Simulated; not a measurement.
## Two states of SbRh

```
Rh Sb
1.0
     5.70649    2.85325    2.85325
     2.85325    5.70649    2.85325
     2.85325    2.85325    5.70649
Rh Sb
2 2
Cartesian
  0.0000 0.0000 0.0000
  5.7065 5.7065 5.7065
  2.8532 2.8532 2.8532
  8.5597 8.5597 8.5597
```

Single point with r2SCAN, with U_eff = 3.29 eV on Rh d (all-electron-ortho-atomic projectors). Cutoff 500 eV, PAW datasets, 6×6×6 Γ-centred k mesh, fermi-dirac filling (width 0.0593 eV).

State A: no moments (collinear spin). State B: Rh1 up, Rh2 up (collinear spin).

Q: Which state is lower, and how do they differ?

A: State B is lower by 17.7 meV an atom at zero smearing; in free energy at this smearing B lies -16.3 meV an atom from A.

```json
{"state": "A", "free energy (meV/atom)": "16.3", "largest moment in a small sphere (μB)": "0.00", "net moment (μB/cell)": "0.00", "gap on mesh (eV)": "metal", "pressure (GPa)": "-15.5", "largest force (eV/Å)": "0.00"}
{"state": "B", "free energy (meV/atom)": "0.0", "largest moment in a small sphere (μB)": "0.51", "net moment (μB/cell)": "0.59", "gap on mesh (eV)": "metal", "pressure (GPa)": "-13.8", "largest force (eV/Å)": "0.00"}
```

Origin: a known structure type with other elements, at an estimated volume, so it need not be a known compound. Caveats: the k mesh is coarse if the cell is a metal; atoms or cell far from equilibrium.

Cost: of two timed runs behind this (inputs of 4 atoms), the shorter needed 64 s of wall time and the longer 74 s, on one thread (processor not recorded). The program was a development build.
